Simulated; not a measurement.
CaSe:
```yaml
crystal:
  lattice:
    - [4.09786, 0.00000, 0.00000]
    - [0.00000, 4.09786, 0.00000]
    - [0.00000, 0.00000, 33.00000]
  atoms:
    - { symbol: Ca, position: [0.00000, 0.50000, 0.45837] }
    - { symbol: Se, position: [0.50000, 0.00000, 0.45258] }
    - { symbol: Se, position: [0.00000, 0.50000, 0.54742] }
    - { symbol: Ca, position: [0.50000, 0.00000, 0.54163] }
```
Free-standing layer in the xy plane with vacuum along z and no interaction between images.

Relaxed with r²SCAN+D4. Special points in fractions of this cell's reciprocal vectors: M (0.500, 0.500, 0.000); Γ (0.000, 0.000, 0.000); X (0.000, 0.500, 0.000).

**Question.** List the band energies nearest the valence-band maximum at these points for the unnamed program at the r²SCAN+D4 level (PAW).

**Answer.** In eV from the valence-band maximum; about four levels below and three above (degenerate sets whole), none deeper than 8.9 eV; … stands for higher levels left out; points with the same levels are listed once.

```csv
k,below,above
M,-1.33 -1.33 -0.63 -0.63,3.29 3.29 …
Γ,-0.34 -0.34 0.00 0.00,2.84 3.66 3.81
X,-0.98 -0.98 -0.90 -0.90,4.68 4.68 …
```

Space group P4/nmm (square). The layer was typed in or built on a layer type; whether it exists free-standing was not checked. Symmetry was held in the r²SCAN+D4 relaxation; its stability against distortions is not shown here. Scalar-relativistic: spin–orbit coupling is off unless named, which matters more the heavier the elements.

Potentials: the later of the program's two PAW sets.
